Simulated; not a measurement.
Be:
```
Be
1.0
    2.12917     0.00000     0.00000
   -1.06458     1.84391     0.00000
    0.00000     0.00000    26.00000
Be
1
Direct
  0.00000   0.00000   0.50000
```
Free-standing layer in the xy plane with vacuum along z and no interaction between images.

Relaxed with PBE. Special points in fractions of this cell's reciprocal vectors: Γ (0.000, 0.000, 0.000); M (0.500, 0.000, 0.000); K (0.333, 0.333, 0.000).

Problem. List the band energies nearest the Fermi level at these points for PBE (plane waves, PAW).

Solution. In eV from the Fermi level; about four levels below and three above (degenerate sets whole), none deeper than 8.9 eV; … stands for higher levels left out; points with the same levels are listed once.

```
k        below        above
-  -----------  -----------
Γ  -6.44 -1.33       4.02 …
M        -0.88            …
K            –  2.69 2.69 …
```

Space group P6/mmm (flat triangular-type). The layer was typed in or built on a layer type; whether it exists free-standing was not checked. It is flat by the symmetry kept. Symmetry was held in the PBE relaxation; whether a distortion lowers the energy is not shown.

Potentials: the later of the program's two PAW sets.
